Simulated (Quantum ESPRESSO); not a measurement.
# Quadrupole interaction in MgCO3

```
MgCO3
1.0
    2.31795     1.33827     4.97564
   -2.31795     1.33827     4.97564
    0.00000    -2.67654     4.97564
Mg C O
2 2 6
Direct
  0.00000   0.00000   0.00000
  0.50000   0.50000   0.50000
  0.25000   0.25000   0.25000
  0.75000   0.75000   0.75000
  0.25000   0.97199   0.52801
  0.75000   0.02801   0.47199
  0.52801   0.25000   0.97199
  0.47199   0.75000   0.02801
  0.97199   0.52801   0.25000
  0.02801   0.47199   0.75000
```
The cell comes from the Materials Project (a computed structure). It is MgCO3 in R-3c; whether this form has been observed was not checked. Stability against distortions was not tested.

Convention: |Vzz| is the largest principal value, η_Q = (Vxx − Vyy)/Vzz, |C_Q| = |eQVzz/h|. Cores are frozen. Against all-electron runs on small test molecules, this scheme's |Vzz| missed by +9 % on C, −2 to +6 % on O. Mg had no test against all-electron runs. Where η passes 0.9 the sign of Vzz means little.

Quadrupole moments taken as inputs (sizes, barn, from the tables of PySCF and pymatgen): ²⁵Mg 0.199, ¹⁷O 0.0256.

Task: What do the calculations give at each independent site (field gradients by the PAW reconstruction of the field gradient on a scalar-relativistic PBE ground state (a modified build of Quantum ESPRESSO, JTH datasets), 22.5 Ha, k-mesh 6×6×6 through Γ)?

Result: 
| site | site symmetry | Vzz (a.u.) | η_Q | ∣C_Q∣ (MHz) |
|---|---|---|---|---|
| Mg (atoms 1, 2) | -3 | -0.053 | 0.00 | 2.49 (²⁵Mg) |
| C (atoms 3, 4) | 32 | 0.375 | 0.00 | – |
| O (atoms 5, 6, 7, 8, 9, 10) | 2 | 1.254 | 0.93 | 7.54 (¹⁷O) |
